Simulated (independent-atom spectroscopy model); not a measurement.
Simulated for a thin foil from relativistic binary-encounter-Bethe cross sections with tabulated yields, Coster-Kronig feeding and branching; no absorption or detector response. Only a fixed set of main lines is modelled (Kα, Kβ; from Sc Lℓ, Lη, Lα, Lβ1-4,6,15, Lγ1-3; from Gd Mα and Mβ, which are rough), and Siegbahn partners within 80 eV are merged at their weighted mean. Lines under 0.5 % are left out. Conditions: 200 keV beam, spectrum up to 10 keV.

Question: Which composition gives this spectrum?

```tsv
energy (keV)	relative intensity
0.525	65.4
1.582	1.3
1.806	33.4
1.872	14.3
1.943	2.0
2.503	3.7
2.660	1.1
2.838	100.0
2.990	37.1
3.062	8.6
3.087	0.69
3.172	8.1
3.329	3.1
3.553	1.5
```

In this model the signal per atom, relative to the largest, is 0.490 for the peak at 0.525, 1.00 for the peak at 1.806, 0.999 for the peak at 2.838.

A. SrPdO₃
B. SrPd₃O₄
C. Sr₂PdO₃
D. Sr₄PdO₆

Answer: B. Assignments: 0.525 O Kα1,2, 1.582 Sr Lℓ, 1.806 Sr Lα1,2, 1.872 Sr Lβ1, 1.943 Sr Lβ3,4, 2.503 Pd Lℓ, 2.660 Pd Lη, 2.838 Pd Lα1,2, 2.990 Pd Lβ1, 3.062 Pd Lβ3,4, 3.087 Pd Lβ6, 3.172 Pd Lβ2,15, 3.329 Pd Lγ1, 3.553 Pd Lγ2,3. Intensity over signal per atom gives O 65.4/0.490 ≈ 130, Sr 33.4/1.00 ≈ 33, Pd 100.0/0.999 ≈ 100, in the ratio 4 : 1 : 3.
